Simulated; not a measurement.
VN:
```cif
data_NV
_chemical_formula_sum 'V1 N1'
_space_group_name_H-M_alt 'P 1'
_space_group_IT_number 1
_cell_length_a 2.90200
_cell_length_b 2.90200
_cell_length_c 2.90200
_cell_angle_alpha 60.000
_cell_angle_beta 60.000
_cell_angle_gamma 60.000
loop_
_space_group_symop_operation_xyz
  'x, y, z'
loop_
_atom_site_label
_atom_site_type_symbol
_atom_site_fract_x
_atom_site_fract_y
_atom_site_fract_z
_atom_site_occupancy
V1 V 0.50000 0.50000 0.50000 1
N1 N 0.00000 0.00000 0.00000 1
```
The run is spin-polarised; directions of the spins, atom by atom: ↓ 0.

Relaxed with r²SCAN.

Problem. Tabulate the valence density and the electron localisation function along the shortest V–N contact (2.05 Å), r²SCAN (plane waves, PAW).

Solution. 

```
distance from V (Å)  density (e/Å³)   ELF
-------------------  --------------  ----
0.21                          14.14  0.70
0.31                          11.27  0.71
0.41                           8.17  0.69
0.51                           5.36  0.62
0.62                           3.19  0.49
0.72                           1.71  0.33
0.82                           0.91  0.19
0.92                           0.62  0.14
1.03                           0.58  0.20
1.13                           0.66  0.42
1.23                           0.84  0.68
1.33                           1.14  0.79
1.44                           1.61  0.81
1.54                           2.27  0.76
1.64                           2.94  0.64
1.74                           3.36  0.42
1.85                           3.44  0.18
```

The density is the valence pseudo-density with augmentation charge, so density and ELF within about 1 Å of a nucleus are not all-electron values.

Space group Fm-3m (rock salt). Symmetry was held in the r²SCAN relaxation. Spin order of the final state: ferromagnetic, the only order run, not a proven ground state. The cell computed holds one magnetic atom, so no antiferromagnetic order was within reach. Other orbital occupations within this spin state were not tried. No Hubbard U is applied.

Potentials: the earlier of the program's two PAW sets. The files were generated under PBE; for other functionals the program regenerates the frozen cores, and for LDA and PBEsol the local potential too.
